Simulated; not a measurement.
Input:

Input:
```yaml
crystal:
  lattice:
    - [4.2452956184, 0.0, 0.0]
    - [0.0, 4.2452956184, 0.0]
    - [0.0, 0.0, 7.2016938311]
  atoms:
    - { symbol: La, position: [0.0, 0.5, 0.3128948858] }
    - { symbol: La, position: [0.5, 0.0, 0.6871051142] }
    - { symbol: Si, position: [0.0, 0.5, 0.8374479679] }
    - { symbol: Si, position: [0.5, 0.0, 0.1625520321] }
    - { symbol: Ru, position: [0.0, 0.0, 0.0] }
    - { symbol: Ru, position: [0.5, 0.5, 0.0] }
kpoints:
  mp_grid: { grid: [10, 10, 6] }
  band_path:
    path:
      - [[0.0, 0.0, 0.0], [0.0, 0.5, 0.0], [0.5, 0.5, 0.0], [0.0, 0.0, 0.0], [0.0, 0.0, 0.5], [0.0, 0.5, 0.5], [0.5, 0.5, 0.5], [0.0, 0.0, 0.5]]  # Γ-X-M-Γ-Z-R-A-Z
      - [[0.0, 0.5, 0.0], [0.0, 0.5, 0.5]]  # X-R
      - [[0.5, 0.5, 0.0], [0.5, 0.5, 0.5]]  # M-A
    npoints: 12
hamiltonian:
  xc: r2scan
  pseudopotentials: { kind: paw }
scf:
  n_extra_bands: 12
  convergence: { dr2_threshold: 0.0000000001 }
  occupations: { method: gaussian, width: 0.05 }
checkpoint: { write: metal.run }
output:
  forces: true
  stress: true
  eigenvalues: true
  cutoff_correction: 700 eV
  dos:
    e_range: [-15.0, 12.0]
    de: 0.05
    nscf_kmesh: { grid: [15, 15, 9] }
    projected: { site_lists: { cell: [La, Ru, Si] } }
```

Output (shortened):

```
La: projections on atomic orbitals take those of the free atom [Kr 4d10] 4f0 5s2 5p6 5d1 6s2, of charge +0.00 (hamiltonian.pseudopotentials.projection_atoms) …
Pseudopotential: La, paw, valence charge 11
Pseudopotential: Si, paw, valence charge 4
Pseudopotential: Ru, paw, valence charge 16
Functional definition: r2SCAN
Crystal: 6 atoms, lattice volume = 129.793 Å³
Basis set: ecut = 500 eV, 3299 PW (Γ), exchange–correlation on 128×128×216 points (64 copies of the dense FFT grid, shifted against one another)
Bands: 43, of which v1, the nominal top of the filled ones, is band 31 counted from 1 (30 counted from 0)
Symmetry: 16 space group operations
Space group: P4/nmm (ITA 129), of the structure as read, at distance tolerance 5.1e-5 Å
k-points: 84 of 600
SCF iter   1: F=—  HF=-25593.874557 eV  |F-HF|=—  |Δ(HF+E_count)|=         —  Δρ=9.38e-3  dr2=2.63e-1  dr2_τ=5.57e-2  ethr=1.77e-3  ⟨swp⟩=6.6  Hψ=15004  notcnv=0  defer=66
preconditioner: auto → Kerker (q_TF=auto, 2.412 Å⁻¹)
SCF iter   2: F=—  HF=-25593.982407 eV  |F-HF|=—  |Δ(HF+E_count)|=   1.08e-1  Δρ=5.08e-3  dr2=5.52e-2  dr2_τ=4.12e-3  ethr=4.24e-4  ⟨swp⟩=3.6  Hψ=6840  notcnv=0  defer=592
SCF iter   3: F=—  HF=-25593.977473 eV  |F-HF|=—  |Δ(HF+E_count)|=   4.93e-3  Δρ=1.83e-3  dr2=1.79e-2  dr2_τ=8.73e-4  ethr=8.90e-5  ⟨swp⟩=3.7  Hψ=5337  notcnv=0  defer=592
SCF iter   4: F=—  HF=-25593.976541 eV  |F-HF|=—  |Δ(HF+E_count)|=   9.32e-4  Δρ=6.50e-4  dr2=8.94e-4  dr2_τ=3.52e-5  ethr=2.89e-5  ⟨swp⟩=2.5  Hψ=4129  notcnv=0  defer=592
SCF iter   5: F=—  HF=-25593.976751 eV  |F-HF|=—  |Δ(HF+E_count)|=   2.10e-4  Δρ=3.70e-4  dr2=9.54e-4  dr2_τ=1.54e-5  ethr=1.44e-6  ⟨swp⟩=2.0  Hψ=5138  notcnv=0  defer=592
SCF iter   6: F=—  HF=-25593.976739 eV  |F-HF|=—  |Δ(HF+E_count)|=   1.23e-5  Δρ=1.09e-4  dr2=2.64e-5  dr2_τ=6.00e-7  ethr=1.44e-6  ⟨swp⟩=2.0  Hψ=3930  notcnv=0  defer=592
SCF iter   7: F=—  HF=-25593.976753 eV  |F-HF|=—  |Δ(HF+E_count)|=   1.47e-5  Δρ=3.89e-5  dr2=3.21e-6  dr2_τ=2.33e-8  ethr=4.26e-8  ⟨swp⟩=2.0  Hψ=4853  notcnv=0  defer=592
SCF iter   8: F=—  HF=-25593.976756 eV  |F-HF|=—  |Δ(HF+E_count)|=   2.51e-6  Δρ=1.04e-5  dr2=3.94e-7  dr2_τ=7.59e-9  ethr=5.17e-9  ⟨swp⟩=2.0  Hψ=5604  notcnv=0  defer=592
SCF iter  12: F=-25593.976756 eV  HF=-25593.976756 eV  |F-HF|=0.00e0  |Δ(HF+E_count)|=  3.64e-11  Δρ=1.00e-7  dr2=1.82e-11  dr2_τ=2.62e-13  ethr=1.00e-12  ⟨swp⟩=12.9  Hψ=18392  notcnv=0
SCF 1 converged in 12 iterations: F = -25593.976756 eV  dr2 = 1.82e-11
NSCF: frozen V_eff on 111 k-points
NSCF: frozen V_eff on 180 k-points
SCF converged after 12 iterations
Free energy (F): -25593.976756 eV
Harris-Foulkes:  -25593.976756 eV  (|F-HF|=0.00e0)
Internal energy: -25593.968854 eV  (E = F + TS)
E sigma→0 (E₀):  -25593.972805 eV
Entropy (-TS):   -0.007902 eV (-1.317 meV/atom)
Estimated correction to a cutoff of 700 eV: -0.008942 eV
Fermi energy:    13.309103 eV
--- Per-component energies (eV) ---
  E_band       = -432.121870
  E_kinetic    = 1504.541836
  E_local      = -6467.884179  (includes V_loc(G=0)·N_el)
  E_nonlocal   = 924.209167
  E_hartree    = 2549.103135
  E_xc         = -739.861141
  E_vxc        = -960.528012  (∫ρ·V_xc dr)
  E_paw        = -18873.184443  (= ΣΔE_a)
  E_vpaw       = -589.239817  (= ΣTr[D̂ρ^β])
  E_aug_tail   = 0.000182  (compensation charges beyond the density's cutoff)
  E_vtau       = 58.572788  (kinetic-family band-sum trace: ∫τ·v_τ [+ j·A + Jᵃ·Aᵃ] dr)
  E_ewald      = -4490.255658
  E_core_change = -0.637752  (= ΣΔE_core)
  E_smearing   = -0.007902  (= −TS)
  E_closure    = 0.000000  (closes the sum)
  Σ components = -25593.976756   (vs F -25593.976756, Δ=0.00e0)
  [band-id]    e_kinetic+e_local+e_nonlocal+2·e_hartree+e_vxc+e_vpaw+e_augmentation_tail+e_vtau = -432.121764   (vs E_band -432.121870, Δ=1.07e-4)
--- Forces (eV/Å), atoms counted from 1 ---
  atom   1  La     0.00000000     0.00000000     0.00251816
  atom   2  La     0.00000000     0.00000000    -0.00251816
  atom   3  Si     0.00000000     0.00000000     0.00506324
  atom   4  Si     0.00000000     0.00000000    -0.00506324
  atom   5  Ru     0.00000000     0.00000000     0.00000000
  atom   6  Ru     0.00000000     0.00000000     0.00000000
  max |Σ_I F_I| component: 1.30e-17 eV/Å
--- Stress (GPa, compression-positive) ---
       -0.004613       0.000000       0.000000
        0.000000      -0.004613       0.000000
        0.000000       0.000000       0.005798
  P = ⅓ Tr σ = -0.0011 GPa (-0.011 kbar)
--- Band table (eV; the first three rows and the last of 84) ---
  k-point 0: bands = ["-61.0413", "-61.0080", "-30.4552", "-30.4552", "-30.2631", "-30.2631", "-30.2185", "-30.1685", "-20.3292", "-20.2608", "-3.9354", "-3.6502", "-3.6502", "-3.5507", "-3.5034", "-3.5034", "3.7051", "4.8091", "8.4792", "9.2114", "9.2114", …
  k-point 1: bands = ["-61.0413", "-61.0080", "-30.4552", "-30.4552", "-30.2631", "-30.2631", "-30.2186", "-30.1684", "-20.3274", "-20.2626", "-3.9178", "-3.6539", "-3.6539", "-3.5742", "-3.4994", "-3.4994", "3.7623", "4.8178", "8.4371", "9.2125", "9.2125", …
  k-point 2: bands = ["-61.0413", "-61.0080", "-30.4552", "-30.4552", "-30.2631", "-30.2631", "-30.2186", "-30.1684", "-20.3233", "-20.2667", "-3.8730", "-3.6610", "-3.6610", "-3.6306", "-3.4921", "-3.4921", "3.8867", "4.8288", "8.3783", "8.8522", "9.2148", …
  k-point 83: bands = ["-61.0244", "-61.0244", "-30.4849", "-30.4849", "-30.2428", "-30.2428", "-30.1916", "-30.1916", "-20.2611", "-20.2611", "-3.9355", "-3.9355", "-3.7343", "-3.7343", "-3.6611", "-3.6611", "5.1676", "5.1676", "8.1247", "8.1247", "10.4745", …
```

Cost: about 3 core-minutes (a rough figure) on shared cores.

The workflow started from a Materials Project entry (that database holds measured and hypothetical structures alike); the Crystallography Open Database files this formula in space group No. 129, but the cells were not matched. Whether it is the stable phase at ambient conditions was not checked. Symmetry was held in the r²SCAN relaxation; whether a distortion lowers the energy is not shown. No spin polarisation was allowed. Spin–orbit coupling is left out wherever it is not named.

Potentials: the later of the program's two PAW sets.

The program is a plane-wave DFT code.
